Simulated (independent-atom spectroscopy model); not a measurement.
## YbNiB₄: X-ray fluorescence

Material: YbNiB₄, density 8.084 g/cm³ (from a DFT-relaxed cell). Calculated with the Sherman equation for a thick sample under monochromatic light: primary fluorescence only, ideal detector. Only a fixed set of main lines is modelled (Kα, Kβ; from Sc Lℓ, Lη, Lα, Lβ1-4,6,15, Lγ1-3; from Gd Mα and Mβ, which are rough), and Siegbahn partners within 80 eV are merged at their weighted mean. Lines under 1 keV or 0.3 % are left out.

Conditions: 30 keV photons, incidence 45°, take-off 45° from the surface.

| energy (keV) | assignment | relative intensity | depth (μm) |
| --- | --- | --- | --- |
| 1.522 | Yb Mα1,2 | 1.4 | 0.49 |
| 6.545 | Yb Lℓ | 3.3 | 4.7 |
| 7.411 | Yb Lα1,2 | 100.0 | 6.3 |
| 7.472 | Ni Kα1,2 | 86.5 | 6.5 |
| 7.580 | Yb Lη | 1.8 | 6.7 |
| 8.265 | Ni Kβ1,3 | 14.7 | 8.1 |
| 8.313 | Yb Lβ4 | 22.1 | 8.2 |
| 8.402 | Yb Lβ1 | 53.4 | 5.3 |
| 8.456 | Yb Lβ6 | 0.89 | 5.4 |
| 8.537 | Yb Lβ3 | 19.8 | 5.5 |
| 8.757 | Yb Lβ2,15 | 15.8 | 5.9 |
| 9.780 | Yb Lγ1 | 7.7 | 4.3 |
| 10.121 | Yb Lγ2,3 | 5.7 | 3.7 |

The depth is the 1/e sampling depth of each line in this geometry.

No peak is listed for B: its lines are not excited, lie outside the range or fall under the cut.
